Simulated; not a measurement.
# Pressure gauges and gaskets: equation-of-state parameters at work

Bulk modulus and its pressure derivative give the pressure that a small compression needs; a soft, simple solid makes a sensitive pressure gauge, a stiff one a good anvil or seat.

fcc Au serves as the reference. Hydrostatic compression by 5 % of the volume (V₀/V = 1.0526), no change of phase.

### Data

Where the numbers come from: B₀, B₀′: r²SCAN, Birch–Murnaghan fit of energy against volume; volume per atom: r²SCAN, relaxed cell. The D4 dispersion term is added in values of the rows hcp Al.

The figures follow from the printed values by these rules: linear estimate = B₀ × compression; P = (B₀/B₀′)[(V₀/V)^B₀′ − 1]; modulus under load = B₀ + B₀′P; relative pressure = P/P_ref.

| crystal | B₀ (GPa) | B₀′ | V (Å³/atom) | linear estimate (GPa) | Murnaghan pressure (GPa) | modulus there (GPa) | pressure (relative) |
|---|---|---|---|---|---|---|---|
| hcp Al | 91.3 | 4.3 | 15.82 | 4.6 | 5.236 | 114 | 0.57 |
| hcp Be | 124 | 3.3 | 7.91 | 6.2 | 6.926 | 147 | 0.76 |
| fcc Au, reference | 153 | 5.9 | 17.53 | 7.7 | 9.159 | 207 | 1.00 |
| HfOs (CsCl type) | 234 | 4.2 | 17.08 | 12 | 13.38 | 290 | 1.46 |
| TiOs (CsCl type) | 263 | 4.3 | 14.61 | 13 | 15.08 | 328 | 1.65 |
| hcp Os | 427 | 4.8 | 14.01 | 21 | 24.82 | 546 | 2.7 |

Runs started from generated or typed cells of the structure named: hcp Be; fcc Au; hcp Os. Whether these are the forms stable at ambient conditions was not checked: HfOs (CsCl type); TiOs (CsCl type). No claim is made that these are known or stable phases: hcp Al. Over 15 meV/atom above the lowest phase of their formula at hand: hcp Al (35 meV/atom, r²SCAN+D4). Spin–orbit coupling is left out unless named.

### Worked example

The steps for hcp Os:

1. linear estimate: 427 × 5/100 = 21 GPa
2. P = (427/4.8) × (1.0526^4.8 − 1) = 24.82 GPa
3. modulus there: 427 + 4.8 × 24.82 = 546 GPa
4. relative pressure: 24.82/9.159 = 2.7

The steps for fcc Au:

linear estimate: 153 × 5/100 = 7.7 GPa; P = (153/5.9) × (1.0526^5.9 − 1) = 9.159 GPa; modulus there: 153 + 5.9 × 9.159 = 207 GPa.

### Result

Ranking by relative pressure, highest first: hcp Os (2.7 ± 0.14), TiOs (CsCl type) (1.65 ± 0.084), HfOs (CsCl type) (1.46 ± 0.075), fcc Au (1.00 ± 0.051), hcp Be (0.76 ± 0.039), hcp Al (0.57 ± 0.029). The ± follows from allowances picked for this note (B₀ 5 %, B₀′ 0.4), carried to first order and added in quadrature, each row's own inputs moving alone; ≈ joins neighbours closer than their two ± added in quadrature.

The usual expectation is that B₀ falls with volume per atom (a modulus is an energy per volume, so compact lattices are stiff). These rows show no such trend (rank correlation −0.14 over 6 rows); without hcp Be it is −0.70.

### Caveats

B₀′ is the least certain number of such a fit, often by half a unit. Where several phases of a formula are at hand, those over 0.1 eV/atom above the lowest were not drawn (by r²SCAN where it compared them, else by the largest value; a layered or molecular lowest phase counts only with a dispersion term); other phases could lie lower still. Rows were sampled with a lean to familiar crystals, related or not, whatever their agreement with measurement; tables with many equal figures were not kept. Limits of the draw: no layered crystals, B₀′ of 2 to 8; no unfamiliar magnets, and cubic perovskites only if shown or known to be stable. As a rule kept out of such tables: 4f compounds, open-shell compounds run without a Hubbard term, cells found unstable in the tests at hand, cells close to a higher symmetry, and runs set to a pressure or over 12 % in volume from the crystal's fullest run.
